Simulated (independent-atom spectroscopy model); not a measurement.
# ErScB₂O₆: ion backscattering

Material: ErScB₂O₆, density 4.946 g/cm³ (from a DFT-relaxed cell). Simulated ion backscattering from a thin film (Rutherford cross sections with L'Ecuyer screening, mean atomic weights, no energy loss or resonances); ideal resolution, and atoms about as light as the ion give no peak.

Conditions: 1.5 MeV ⁴He ions, scattering angle 160°.

| energy (keV) | assignment | relative intensity | kinematic factor | cross section (b/sr) |
| --- | --- | --- | --- | --- |
| 331 | B | 0.83 | 0.2209 | 0.0463 |
| 556 | O | 7.5 | 0.3708 | 0.139 |
| 1061 | Sc | 9.5 | 0.7073 | 1.06 |
| 1367 | Er | 100.0 | 0.9113 | 11.1 |
